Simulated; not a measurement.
The end point of a relaxation of Sb. Method: PBEsol (plane waves to 420 eV, PAW, scalar-relativistic).

```cif
data_Sb12
_chemical_formula_sum 'Sb12'
_space_group_name_H-M_alt 'P 1'
_space_group_IT_number 1
_cell_length_a 7.52922
_cell_length_b 7.52922
_cell_length_c 7.52922
_cell_angle_alpha 75.877
_cell_angle_beta 75.877
_cell_angle_gamma 75.877
loop_
_space_group_symop_operation_xyz
  'x, y, z'
loop_
_atom_site_label
_atom_site_type_symbol
_atom_site_fract_x
_atom_site_fract_y
_atom_site_fract_z
_atom_site_occupancy
Sb1 Sb 0.03708 0.66172 0.03708 1
Sb2 Sb 0.03708 0.03708 0.66172 1
Sb3 Sb 0.66172 0.03708 0.03708 1
Sb4 Sb 0.96292 0.33828 0.96292 1
Sb5 Sb 0.96292 0.96292 0.33828 1
Sb6 Sb 0.33828 0.96292 0.96292 1
Sb7 Sb 0.29398 0.62557 0.29398 1
Sb8 Sb 0.29398 0.29398 0.62557 1
Sb9 Sb 0.62557 0.29398 0.29398 1
Sb10 Sb 0.70602 0.37443 0.70602 1
Sb11 Sb 0.70602 0.70602 0.37443 1
Sb12 Sb 0.37443 0.70602 0.70602 1
```

### Question
Determine the symmetry and give the standard cell with its independent sites.

### Answer
Space group R-3m, hexagonal axes (No. 166); a = 9.258 Å, b = 9.258 Å, c = 15.908 Å, α = 90.00°, β = 90.00°, γ = 120.00°

```tsv
atom	site	symmetry	x	y	z
Sb	18h	.m	0.2502	0.1251	0.0880
Sb	18h	.m	0.2211	0.1105	0.4045
```

### Question
Give the shortest distances between elements (the closest pairs, up to four, under 3.6 Å).

### Answer
Sb–Sb 2.83 Å.

* **Volume per atom**: 32.80 Å³
* **Band gap**: zero (metallic)
* **Density of states at the Fermi level**: about 0.54 states/eV/atom (0.05 eV Fermi–Dirac broadening, 6×6×6 k-mesh)

No spin polarisation in the result.

The run could not lose the symmetry of its start: the end is stationary, and may be a saddle point rather than a minimum.

The relaxed structure here is a generated cell of Sb: the first start was made by placing the elements on the sites of a structure type, and the end was not matched to a known phase here, so it may be hypothetical. A known form of Sb has the same space group; whether the sites agree was not checked.
